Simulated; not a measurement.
Relaxed Mg₂Ge (anti-fluorite):

```
Mg2Ge
1.0
    0.00000     3.21059     3.21059
    3.21059     0.00000     3.21059
    3.21059     3.21059     0.00000
Ge Mg
1 2
Direct
  0.00000   0.00000   0.00000
  0.25000   0.25000   0.25000
  0.75000   0.75000   0.75000
```

Scan: atom 2 (Mg, nearest neighbour Ge at 2.780 Å; its periodic images, 4.5 Å or more away, move with it) is displaced along Cartesian [111], direction (0.577, 0.577, 0.577) in Cartesian axes, by s. The other atoms stay.

These are PBE (plane waves to 420 eV, PAW, scalar-relativistic) values and carry that method's errors. k mesh 7×7×7 (Γ-centred), Fermi-Dirac smearing 0.05 eV. E stands for the smeared free energy. As the smearing reaches across the gap at some points, energies and forces of such displacements shift with the k mesh and the smearing. F∥ is the force on the atom along that direction. Mg2Ge was relaxed with its symmetry unable to fall. ΔE is measured from the undisplaced structure.

```tsv
s (Å)	F∥ (eV/Å)	ΔE (meV/cell)
-0.560	4.429	970
-0.448	2.998	558
-0.336	1.932	(withheld)
-0.224	(withheld)	116
-0.112	0.494	27
0.000	0.000	0
0.112	(withheld)	23
0.224	-0.683	83
0.336	(withheld)	173
0.448	-1.051	(withheld)
0.560	-1.141	406
```

Question: Fill in the missing entries.

Answer: 
- -0.336, ΔE (meV/cell): 285
- -0.224, F∥ (eV/Å): 1.122
- 0.112, F∥ (eV/Å): -0.386
- 0.336, F∥ (eV/Å): -0.902
- 0.448, ΔE (meV/cell): 283

(A displaced cell: forces are minus the slopes of the energy, force constants its curvatures, and phonons follow from these.)
